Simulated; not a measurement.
Vacancy hop by nudged elastic band: MgGaAu

Input:

```yaml
crystal:
  lattice:
    - [7.43174981, 4.7e-07, 0.0]
    - [-3.715875, 6.43608407, 0.0]
    - [0.0, 0.0, 6.805796]
  atoms:
    - { symbol: Au, position: [-0.00343223, -0.00072535, 0.0010458] }
    - { symbol: Au, position: [0.33242706, 0.66921898, 0.25024355] }
    - { symbol: Au, position: [0.66422917, 0.33349666, 0.25179711] }
    - { symbol: Ga, position: [0.28337475, -0.00073783, 0.25238198] }
    - { symbol: Ga, position: [0.71724204, 0.71993312, 0.24738804] }
    - { symbol: Ga, position: [0.00293337, 0.28359318, 0.25160735] }
    - { symbol: Mg, position: [0.61646678, 0.00121746, -0.00011976] }
    - { symbol: Mg, position: [0.38637922, 0.3912752, 0.00267186] }
    - { symbol: Mg, position: [-0.00022258, 0.61626619, -0.00170856] }
    - { symbol: Au, position: [0.33188017, 0.66614665, 0.75060197] }
    - { symbol: Au, position: [0.66553177, 0.33573692, 0.75234599] }
    - { symbol: Ga, position: [0.28071404, 0.00091961, 0.7485385] }
    - { symbol: Ga, position: [0.71583255, 0.71561934, 0.75527747] }
    - { symbol: Ga, position: [-0.00179894, 0.27667075, 0.74794689] }
    - { symbol: Mg, position: [0.61339709, -0.00188655, 0.50306527] }
    - { symbol: Mg, position: [0.38944747, 0.38821965, 0.50290834] }
    - { symbol: Mg, position: [-0.00085626, 0.61291155, 0.49698698] }
kpoints:
  mp_grid: { grid: [2, 2, 2] }
magnetization:
  spin_polarized: false
scf:
  occupations: { method: cold, width: 0.15 }
hamiltonian:
  pseudopotentials: { kind: paw }
  xc: pbe
basis:
  ecutwfc: 420
neb:
  images: 5
  relax_end_points: true
  climbing: true
  f_tol: 0.1
  max_iterations: 40
  order_check: false
  final_atoms:
    - { symbol: Au, position: [0.00077386, 0.00280947, 0.50041622] }
    - { symbol: Au, position: [0.33242706, 0.66921898, 0.25024355] }
    - { symbol: Au, position: [0.66422917, 0.33349666, 0.25179711] }
    - { symbol: Ga, position: [0.28337475, -0.00073783, 0.25238198] }
    - { symbol: Ga, position: [0.71724204, 0.71993312, 0.24738804] }
    - { symbol: Ga, position: [0.00293337, 0.28359318, 0.25160735] }
    - { symbol: Mg, position: [0.61646678, 0.00121746, -0.00011976] }
    - { symbol: Mg, position: [0.38637922, 0.3912752, 0.00267186] }
    - { symbol: Mg, position: [-0.00022258, 0.61626619, -0.00170856] }
    - { symbol: Au, position: [0.33188017, 0.66614665, 0.75060197] }
    - { symbol: Au, position: [0.66553177, 0.33573692, 0.75234599] }
    - { symbol: Ga, position: [0.28071404, 0.00091961, 0.7485385] }
    - { symbol: Ga, position: [0.71583255, 0.71561934, 0.75527747] }
    - { symbol: Ga, position: [-0.00179894, 0.27667075, 0.74794689] }
    - { symbol: Mg, position: [0.61339709, -0.00188655, 0.50306527] }
    - { symbol: Mg, position: [0.38944747, 0.38821965, 0.50290834] }
    - { symbol: Mg, position: [-0.00085626, 0.61291155, 0.49698698] }
```

The command:

```bash
dft run input.yaml --threads 4 --pin off --max-ram 8192MiB --backend cpu --events-out ev --progress --plain --runs-dir out
```

Origin of the cell: a database entry, scaled a little.

The cell is 1×1×2 cells of MgGaAu with one Au taken out; atom 1 (Au) hops into the empty site, 3.40 Å away before the end points are relaxed. All atoms were shaken by about 0.02 Å first.

Output (shortened):

```
Warning: neb: disabling space-group detection — the band's intermediate images generally break the endpoint symmetry, so no spatial operation reduces the k-mesh or symmetrises the density, ex […]
Pseudopotentials: kind: paw
Pseudopotential: Au, paw, valence charge 19, recommended cutoff 420 eV (normal), Au.paw
Pseudopotential: Ga, paw, valence charge 13, recommended cutoff 420 eV (normal), Ga.paw
Pseudopotential: Mg, paw, valence charge 10, recommended cutoff 420 eV (normal), Mg.paw
Functional definition: PBE
  exchange = pbe_x(kappa = kappa, mu = beta*pi^2/3)
  correlation = pbe_c(beta = beta)
parallel-image band execution: 4 concurrent image workers
NEB image 0
Crystal: 17 atoms, lattice volume = 325.531 Å³
Basis set: ecut = 420 eV, 6395 PW (Γ), exchange–correlation on 100×100×96 points (8 copies of the dense FFT grid, shifted against one another)
[… 9 lines left out …]
Initial density: superposition of atomic densities (neutral atoms: chi_scale 0, normalization atom), corrected by the library's trained network
Functional: x = pbe(κ = 0.804, μ = 0.219515), c = pbe(β = 0.066725)
SCF iter   1: F=—  HF=-99993.495047 eV  Δρ=3.07e-3  dr2=6.56e-2  defer=5
SCF iter   2: F=—  HF=-99993.488673 eV  S|Δr|=    0.00e0  Δρ=2.07e-3  dr2=3.43e-2  defer=5
SCF iter   3: F=—  HF=-99993.480886 eV  S|Δr|=    0.00e0  Δρ=5.05e-4  dr2=2.11e-3  defer=5
[… 4 lines left out …]
SCF iter   8: F=—  HF=-99993.480214 eV  S|Δr|=    0.00e0  Δρ=8.41e-6  dr2=5.20e-7  defer=5
SCF iter   9: F=—  HF=-99993.480214 eV  S|Δr|=    0.00e0  Δρ=5.54e-6  dr2=1.40e-7  defer=5
SCF iter  10: F=-99993.480214 eV  HF=-99993.480214 eV  S|Δr|=    0.00e0  Δρ=2.68e-6  dr2=3.16e-8
NEB iter   1: max|band force component| = 2.111e1 eV/Å  barrier→ = 14.1738 eV  barrier← = 14.1737 eV  Δτ_max = 0.2000 Å  (69 SCF iters)
NEB iter   2: max|band force component| = 8.233e0 eV/Å  barrier→ = 5.6849 eV  barrier← = 5.6848 eV  Δτ_max = 0.1566 Å  (52 SCF iters)
NEB iter   3: max|band force component| = 3.723e0 eV/Å  barrier→ = 3.2286 eV  barrier← = 3.2284 eV  Δτ_max = 0.1180 Å  (46 SCF iters)
NEB iter   4: max|band force component| = 1.365e0 eV/Å  barrier→ = 2.2974 eV  barrier← = 2.2973 eV  Δτ_max = 0.1476 Å  (41 SCF iters)
NEB iter   5: max|band force component| = 3.713e-1 eV/Å  barrier→ = 2.0135 eV  barrier← = 2.0134 eV  CI = image 3  Δτ_max = 0.0651 Å  (40 SCF iters)
NEB iter   6: max|band force component| = 1.300e-1 eV/Å  barrier→ = 1.9801 eV  barrier← = 1.9800 eV  CI = image 3  Δτ_max = 0.0662 Å  (38 SCF iters)
NEB iter   7: max|band force component| = 1.153e-1 eV/Å  barrier→ = 1.9720 eV  barrier← = 1.9718 eV  CI = image 3  Δτ_max = 0.1899 Å  (37 SCF iters)
NEB iter   8: max|band force component| = 2.205e-1 eV/Å  barrier→ = 1.9471 eV  barrier← = 1.9470 eV  CI = image 3  Δτ_max = 0.0952 Å  (42 SCF iters)
NEB iter   9: max|band force component| = 1.997e-1 eV/Å  barrier→ = 1.9125 eV  barrier← = 1.9124 eV  CI = image 3  Δτ_max = 0.0951 Å  (45 SCF iters)
NEB iter  10: max|band force component| = 2.813e-1 eV/Å  barrier→ = 1.8607 eV  barrier← = 1.8606 eV  CI = image 3  Δτ_max = 0.1893 Å  (46 SCF iters)
[… 15 lines left out …]
NEB iter  26: max|band force component| = 1.834e-1 eV/Å  barrier→ = 1.2784 eV  barrier← = 1.2783 eV  CI = image 3  Δτ_max = 0.1720 Å  (48 SCF iters)
NEB iter  27: max|band force component| = 1.793e-1 eV/Å  barrier→ = 1.2444 eV  barrier← = 1.2442 eV  CI = image 4  Δτ_max = 0.2000 Å  (47 SCF iters)
NEB iter  28: max|band force component| = 2.474e-1 eV/Å  barrier→ = 1.2431 eV  barrier← = 1.2430 eV  CI = image 4  Δτ_max = 0.1982 Å  (49 SCF iters)
NEB iter  29: max|band force component| = 2.342e-1 eV/Å  barrier→ = 1.2321 eV  barrier← = 1.2320 eV  CI = image 4  Δτ_max = 0.2000 Å  (50 SCF iters)
NEB iter  30: max|band force component| = 1.632e-1 eV/Å  barrier→ = 1.2220 eV  barrier← = 1.2218 eV  CI = image 4  Δτ_max = 0.2000 Å  (52 SCF iters)
NEB iter  31: max|band force component| = 1.884e-1 eV/Å  barrier→ = 1.2178 eV  barrier← = 1.2176 eV  CI = image 4  Δτ_max = 0.0997 Å  (52 SCF iters)
NEB iter  32: max|band force component| = 1.164e-1 eV/Å  barrier→ = 1.2162 eV  barrier← = 1.2160 eV  CI = image 4  Δτ_max = 0.1695 Å  (44 SCF iters)
NEB iter  33: max|band force component| = 1.070e-1 eV/Å  barrier→ = 1.2151 eV  barrier← = 1.2150 eV  CI = image 4  Δτ_max = 0.1554 Å  (45 SCF iters)
NEB iter  34: max|band force component| = 2.112e-1 eV/Å  barrier→ = 1.2139 eV  barrier← = 1.2137 eV  CI = image 4  Δτ_max = 0.0791 Å  (44 SCF iters)
NEB iter  35: max|band force component| = 7.133e-2 eV/Å  barrier→ = 1.2125 eV  barrier← = 1.2123 eV  CI = image 4  Δτ_max = 0.0000 Å  (41 SCF iters)
--- NEB band (7 images, 35 band iterations, 1539 SCF iterations, 212 more in tests of the images' electronic states and relaxations of end points) ---
  forward barrier  = 1.212463 eV
  backward barrier = 1.212324 eV
  lagrangian_above_aufbau_ev (what the smearing adds, to first order; not taken off the barriers): saddle image +0.003938 eV, end points -0.023457 and -0.025603 eV
  climbing image's point = of an order that was not read
  energies are F+E_penalty+E_count in eV, relative to image 0
  image     s (Å)  Δ vs image 0  max|band force component| (eV/Å)
      0    0.0000      0.000000                                 —
      1    1.8661      0.781249                          1.064e-2
      2    3.7322      0.947966                          5.212e-2
      3    5.5987      0.781372                          7.133e-2
  *   4    7.4646      1.212463                          1.894e-2
      5    8.9221      0.639787                          9.494e-3
      6   10.3796      0.000139                                 —
```

The converged band:

```csv
image,path over all atoms (Å),ΔF (eV),Au x,y,z (Å)
0,0.00,0.000,0.00,0.00,0.01
1,1.87,0.781,-0.20,0.48,0.46
2,3.73,0.948,-0.49,1.10,1.01
3,5.60,0.781,-0.55,0.67,1.98
4,7.46,1.212,-0.28,0.22,2.58
5,8.92,0.640,-0.07,0.03,3.14
6,10.38,0.000,0.00,0.00,3.41
```

Highest image (4), forces in eV/Å:

```xyz
17
Lattice="7.432 0.000 0.000 -3.716 6.436 0.000 0.000 0.000 6.806" Properties=species:S:1:pos:R:3:forces:R:3 pbc="T T T" image=4
Au   -0.278    0.224    2.578   -0.003    0.005    0.015
Au    0.008    4.259    1.739   -0.002    0.003    0.001
Au    3.723    2.084    1.494    0.004    0.005    0.001
Ga    1.988   -0.037    1.179   -0.004    0.001   -0.002
Ga    2.719    4.482    1.497   -0.006    0.003   -0.004
Ga   -1.463    2.356    3.157   -0.007    0.000    0.006
Mg    4.721   -0.040   -0.042   -0.015    0.001   -0.009
Mg    1.327    2.594   -0.126    0.002    0.003    0.004
Mg   -1.951    3.551   -0.103    0.008   -0.004    0.003
Au   -0.023    4.274    4.763    0.010   -0.001   -0.011
Au    3.733    2.309    4.881    0.014   -0.002   -0.005
Ga    2.185    0.110    5.396    0.002    0.008    0.001
Ga    2.551    4.709    4.790   -0.004    0.012    0.002
Ga   -0.400    0.761    5.387    0.006   -0.004   -0.001
Mg    4.338    0.066    3.288    0.010   -0.007    0.004
Mg    1.476    2.230    3.268   -0.011   -0.002    0.002
Mg   -2.424    4.752    3.446   -0.005   -0.019   -0.007
```

Barrier of this path: 1.21 eV forwards, 1.21 eV backwards, after 35 band iterations.

Caveats: no moments, though an odd count or open d shells may carry them; no spin-orbit coupling, though heavy elements are present; the k mesh is coarse if the cell is a metal; a small cell with a neutral vacancy and no spin, whose shape can make like sites unlike; the cell is held at a rescaled volume, and strain moves barriers; the hop was drawn among near neighbours and need not be the easiest path; few images and a loose tolerance, and neither the top nor the ends were tested for their order; the path has more than one hump.

Time: 22 min on 4 threads of Arm Neoverse V2, on a shared host, peak memory 2.4 GiB, from the program's own first density.
